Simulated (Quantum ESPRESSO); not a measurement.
# Band energies of CuI

```
CuI
1.0
    4.24370     0.00000     0.00000
   -2.12185     3.67515     0.00000
    0.00000     0.00000     6.98836
Cu I
2 2
Direct
  0.66667   0.33333   0.87268
  0.33333   0.66667   0.37268
  0.66667   0.33333   0.50232
  0.33333   0.66667   0.00232
```

PBE (Quantum ESPRESSO, PseudoDojo norm-conserving, 92 Ry, no spin-orbit coupling); path ΓMKΓALHA,LM,KH; energies in eV from the valence-band maximum.

| k (1/Å) | point | band 22 | band 23 | band 24 | band 25 | band 26 | band 27 | band 28 | band 29 |
|---|---|---|---|---|---|---|---|---|---|
| 0.00 | Γ | -0.75 | -0.75 | -0.07 | 0.00 | 0.00 | 1.19 | 2.06 | 4.84 |
| 0.21 |  | -1.09 | -0.90 | -0.51 | -0.18 | -0.10 | 1.87 | 2.62 | 4.44 |
| 0.43 |  | -1.51 | -1.21 | -1.08 | -0.49 | -0.35 | 2.65 | 2.94 | 4.50 |
| 0.75 |  | -1.72 | -1.65 | -1.56 | -0.98 | -0.68 | 2.68 | 2.92 | 4.09 |
| 0.85 | M | -1.80 | -1.64 | -1.59 | -1.03 | -0.71 | 2.66 | 2.92 | 4.04 |
| 0.98 |  | -1.78 | -1.64 | -1.56 | -1.07 | -0.78 | 2.93 | 3.14 | 3.92 |
| 1.23 |  | -1.64 | -1.62 | -1.45 | -1.28 | -1.12 | 3.30 | 4.18 | 4.29 |
| 1.35 | K | -1.61 | -1.61 | -1.34 | -1.34 | -1.26 | 3.21 | 4.43 | 4.43 |
| 1.57 |  | -1.71 | -1.59 | -1.53 | -1.05 | -1.03 | 3.51 | 3.90 | 4.31 |
| 1.79 |  | -1.64 | -1.53 | -1.31 | -0.68 | -0.67 | 3.24 | 3.80 | 4.28 |
| 2.01 |  | -1.32 | -1.12 | -0.81 | -0.32 | -0.27 | 2.40 | 3.12 | 4.23 |
| 2.34 | Γ | -0.75 | -0.75 | -0.07 | 0.00 | 0.00 | 1.19 | 2.06 | 4.84 |
| 2.56 |  | -0.69 | -0.66 | -0.66 | -0.13 | -0.13 | 1.97 | 2.15 | 4.75 |
| 2.79 | A | -1.34 | -0.41 | -0.41 | -0.41 | -0.41 | 2.36 | 2.36 | 5.25 |
| 3.11 |  | -1.38 | -1.00 | -1.00 | -0.67 | -0.67 | 3.15 | 3.15 | 4.43 |
| 3.32 |  | -1.59 | -1.18 | -1.18 | -0.96 | -0.96 | 2.83 | 2.83 | 4.35 |
| 3.64 | L | -1.87 | -1.21 | -1.21 | -1.18 | -1.18 | 2.49 | 2.49 | 3.98 |
| 3.84 |  | -1.81 | -1.39 | -1.39 | -1.13 | -1.13 | 2.85 | 2.85 | 4.33 |
| 4.03 |  | -1.73 | -1.57 | -1.57 | -1.12 | -1.12 | 3.21 | 3.21 | 5.02 |
| 4.13 | H | -1.71 | -1.60 | -1.60 | -1.12 | -1.12 | 3.24 | 3.24 | 5.01 |
| 4.31 |  | -1.75 | -1.52 | -1.52 | -1.12 | -1.12 | 3.22 | 3.22 | 5.02 |
| 4.49 |  | -1.67 | -1.35 | -1.35 | -1.09 | -1.09 | 3.30 | 3.30 | 4.76 |
| 4.67 |  | -1.47 | -1.16 | -1.16 | -0.93 | -0.93 | 3.44 | 3.44 | 4.39 |
| 4.94 |  | -1.34 | -0.68 | -0.68 | -0.51 | -0.51 | 2.80 | 2.80 | 4.64 |
| 5.12 | A | -1.34 | -0.41 | -0.41 | -0.41 | -0.41 | 2.36 | 2.36 | 5.25 |
| 5.12 | L | -1.87 | -1.21 | -1.21 | -1.18 | -1.18 | 2.49 | 2.49 | 3.98 |
| 5.23 |  | -1.84 | -1.39 | -1.34 | -1.06 | -1.02 | 2.32 | 2.70 | 4.05 |
| 5.57 | M | -1.80 | -1.64 | -1.59 | -1.03 | -0.71 | 2.66 | 2.92 | 4.04 |
| 5.57 | K | -1.61 | -1.61 | -1.34 | -1.34 | -1.26 | 3.21 | 4.43 | 4.43 |
| 5.68 |  | -1.63 | -1.63 | -1.31 | -1.31 | -1.29 | 3.35 | 4.25 | 4.25 |
| 6.02 | H | -1.71 | -1.60 | -1.60 | -1.12 | -1.12 | 3.24 | 3.24 | 5.01 |

The PBE gap is direct, 1.19 eV at Γ.

Without spin-orbit coupling, band edges of such heavy elements can be off by tenths of an eV. The filled Cu 3d shell has no Hubbard U; semilocal functionals place it too high.

Geometry of the Materials Project entry, not relaxed at this level.

This is not the ordinary phase of the substance.
